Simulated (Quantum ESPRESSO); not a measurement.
Field gradients of NaLi(BH4)2 from PBE PAW (JTH datasets; density from pw.x of a modified build of Quantum ESPRESSO, gradients reconstructed from it by a script). The input of pw.x:

```
&CONTROL
  calculation = 'scf'
  prefix = 'x'
  pseudo_dir = './pseudo'
  outdir = './out'
  tprnfor = .true.
/
&SYSTEM
  ibrav = 0
  nat = 12
  ntyp = 4
  ecutwfc = 60
  ecutrho = 240
  occupations = 'fixed'
  nbnd = 17
/
&ELECTRONS
  conv_thr = 1e-11
/
ATOMIC_SPECIES
Na 22.990 Na.GGA_PBE-JTH.UPF
Li 6.940 Li.GGA_PBE-JTH.UPF
B 10.810 B.GGA_PBE-JTH.UPF
H 1.008 H.GGA_PBE-JTH.UPF
CELL_PARAMETERS angstrom
    4.426112196114     0.000000000000     0.000000000000
   -2.213056098057     3.833125601835     0.000000000000
    0.000000000000     0.000000000000     7.873906144000
ATOMIC_POSITIONS crystal
Na     0.333333333300     0.666666666700     0.119008521100
Li     0.666666666633     0.333333333367     0.627124965300
B      0.333333333300     0.666666666700     0.552710459300
B      0.666666666633     0.333333333367     0.016223857600
H      0.333333333300     0.666666666700     0.397645921100
H      0.666666666633     0.333333333367     0.861689198200
H      0.182348603500     0.364697207100     0.605399017200
H      0.817502530000     0.182497470000     0.066446675300
H      0.635302792900     0.817651396500     0.605399017200
H      0.817502530000     0.635005060100     0.066446675300
H      0.182348603500     0.817651396500     0.605399017200
H      0.364994939900     0.182497470000     0.066446675300
K_POINTS automatic
6 6 3 0 0 0
```
The cell was made here from a computed Materials Project entry: one of 2 Li replaced by Na, cell and atoms relaxed (PBE without dispersion, pw.x of Quantum ESPRESSO, symmetry kept). The parent is LiBH4 in P6₃mc; whether this form has been observed was not checked. The swapped cell is a model, not a known phase. Stability against distortions was not tested.

Vzz is the sum of three terms, each taken along its main axis: the smooth valence density, the ions (nucleus and frozen core) with the augmentation charges of all other spheres, and the all-electron minus smooth density in the atom's own sphere. The split hangs on the datasets.  Cores are frozen. Against all-electron runs on small test molecules, this scheme's |Vzz| missed by −3 to +1 % on H. Na had no test against all-electron runs.

```json
[
 {"site": "Na (atom 1)", "smooth valence density": "0.099", "ions and other spheres": "-0.091", "own sphere": "___", "Vzz (a.u.)": "___"},
 {"site": "H1 (atom 5)", "smooth valence density": "-0.480", "ions and other spheres": "0.690", "own sphere": "___", "Vzz (a.u.)": "___"},
 {"site": "H2 (atom 6)", "smooth valence density": "-0.401", "ions and other spheres": "0.629", "own sphere": "___", "Vzz (a.u.)": "___"},
 {"site": "H3 (atoms 7, 9, 11)", "smooth valence density": "-0.308", "ions and other spheres": "0.482", "own sphere": "___", "Vzz (a.u.)": "___"},
 {"site": "H4 (atoms 8, 10, 12)", "smooth valence density": "-0.272", "ions and other spheres": "0.448", "own sphere": "___", "Vzz (a.u.)": "___"}
]
```

Fill in the missing entries.


- Na (atom 1), own sphere: 0.118
- Na (atom 1), Vzz (a.u.): 0.126
- H1 (atom 5), own sphere: -0.001
- H1 (atom 5), Vzz (a.u.): 0.210
- H2 (atom 6), own sphere: 0.000
- H2 (atom 6), Vzz (a.u.): 0.227
- H3 (atoms 7, 9, 11), own sphere: -0.001
- H3 (atoms 7, 9, 11), Vzz (a.u.): 0.173
- H4 (atoms 8, 10, 12), own sphere: -0.001
- H4 (atoms 8, 10, 12), Vzz (a.u.): 0.176
